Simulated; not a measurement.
Ge in space group Fmmm (No. 69; Ge on 8i, Ge on 8h) at seven volumes, the unnamed program at the r²SCAN level (PAW), shape and atoms relaxed at each. One row is withheld.

| V (Å³/atom) | P (GPa) |
|---|---|
| 17.101 | 8.75 |
| 17.664 | 5.30 |
| 18.228 | ? |
| 18.792 | 0.00 |
| 19.356 | -1.94 |
| 19.919 | -3.48 |
| 20.483 | -4.89 |

Problem. Fit the shown pressures and predict the withheld one.

Solution. Third-order Birch–Murnaghan: P = (3/2)B₀(x^(7/2) − x^(5/2))[1 + (3/4)(B′ − 4)(x − 1)] with x = (V₀/V)^(2/3). Least squares on the six rows gives V₀ = 18.800 Å³/atom, B₀ = 71.54 GPa, B′ = 5.42. At V = 18.228, x = 1.0208 and P = 2.40 GPa. The run itself gave 2.39 GPa.

The workflow started from a Materials Project entry (that database holds measured and hypothetical structures alike); the Crystallography Open Database copy checked does not list it. It is not the phase usual at ambient conditions (space group No. 227). Symmetry was held in the r²SCAN relaxation; phonons show weakly imaginary modes.

Potentials: the later of the program's two PAW sets.
